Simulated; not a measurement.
## Field gradients at the nuclei in SnSe

The cell is a computed structure from the Materials Project (it need not be an observed phase), ions relaxed with PBE at fixed cell.

Space group Pnma (No. 62); a = 11.6645, b = 4.1263, c = 4.7009 Å.

```csv
site,Wyckoff,site symmetry,x,y,z
Sn,4c,.m.,0.6181,0.7500,0.3730
Se,4c,.m.,0.1457,0.2500,0.5227
```

One atom of each set is listed.

Computed with an electronic-structure code: DFT, r2SCAN, plane waves and PAW, scalar-relativistic, 500 eV cutoff, Γ-centred 3×8×7 k-points, Fermi–Dirac smearing 0.01 eV.

Conventions: |V_zz| ≥ |V_yy| ≥ |V_xx|, η = (V_xx − V_yy)/V_zz, C_Q = eQV_zz/h.

```json
{"site": "Sn", "atoms": "4", "first shell": "3 Se at 2.80 Å", "V_zz (10²¹ V/m²)": "-11.04", "η": "0.33", "C_Q (MHz)": "–"}
{"site": "Se", "atoms": "4", "first shell": "3 Sn at 2.80 Å", "V_zz (10²¹ V/m²)": "-7.36", "η": "0.14", "C_Q (MHz)": "–"}
```

At Sn V_zz stands upright on the plane through its three neighbours (within 8°).

Sn, Se have no stable isotope with a ground-state quadrupole moment in the table, so no C_Q is given.

Without spin–orbit coupling (the program notes it for Sn) the gradients can shift by some per cent, and by up to a factor of two, as the program warns. With these PAW files V_zz is typically within 2 to 3 % of all-electron values, but misses above 10 % occur on Sn.

The run took 3.6 min of wall time (3.6 min of CPU time) and 1.2 GiB at its peak, on 1 thread of Arm Neoverse N1 (aarch64; 36 cores open to the job, memory cap 3.0 GiB, no GPU), a shared host with a load of 0.9 a core.
